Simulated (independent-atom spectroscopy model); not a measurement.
Model calculation of the angle-resolved photoelectron peak ratio of a uniform film on a substrate, with effective attenuation lengths from TPP-2M inelastic mean free paths (nominal band gaps) corrected for elastic scattering by the single-scattering albedo, Dirac-Hartree-Slater cross sections, magic-angle geometry in the dipole approximation. Angles are from the surface normal. Film Fe (7.46 g/cm³) on GaN (6.15 g/cm³), photon energy 9251.7 eV, peaks Fe 1s (film) and Ga 2s (substrate).

Attenuation lengths: 2.58 nm for the film peak in the film, 8.29 nm for the substrate peak in the film and 9.61 nm in the substrate.

Problem. The model is R = R∞·[1 − exp(−d/(L_f cos θ))]/exp(−d/(L_s cos θ)), with L_f and L_s the lengths of the film and substrate peaks in the film, and R∞ = 3.857 the ratio of the two bulk signals. How thick is the film?

| emission angle (°) | film/substrate ratio |
| --- | --- |
| 0 | 9.14 |
| 10 | 9.29 |
| 20 | 9.78 |
| 30 | 10.7 |
| 40 | 12.5 |
| 45 | 13.9 |
| 50 | 15.9 |
| 55 | 19.0 |

Solution. d = 7.6 nm. At normal emission 1 − exp(−d/L_f) = 0.947 and exp(−d/L_s) = 0.400, which gives R ≈ 9.14.
